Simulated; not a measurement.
Na2S:
```yaml
crystal:
  lattice:
    - [0.00000, 3.25561, 3.25561]
    - [3.25561, 0.00000, 3.25561]
    - [3.25561, 3.25561, 0.00000]
  atoms:
    - { symbol: Na, position: [0.25000, 0.25000, 0.25000] }
    - { symbol: Na, position: [0.75000, 0.75000, 0.75000] }
    - { symbol: S, position: [0.00000, 0.00000, 0.00000] }
```

Cartesian axes are those of the cell as given.

Give the high-frequency dielectric tensor and the Born effective charge tensors of the independent atoms from DFPT, DFT-r²SCAN with PAW potentials.


ε∞:
```
3.20  0.00  0.00
0.00  3.20  0.00
0.00  0.00  3.20
```
Z* of atom 1 (Na), rows: field, columns: displacement, in e:
```
0.95  0.00  0.00
0.00  0.95  0.00
0.00  0.00  0.95
```
Z* of atom 3 (S), rows: field, columns: displacement, in e:
```
-1.89   0.00   0.00
 0.00  -1.89   0.00
 0.00   0.00  -1.89
```

Static charges for comparison (Bader): Na1 +0.83, S3 -1.66 e. Born charges measure polarisation by displacement and can exceed these by far.

Space group Fm-3m (anti-fluorite). The r²SCAN relaxation kept the symmetry of its start.

Potentials: the later of the program's two PAW sets.
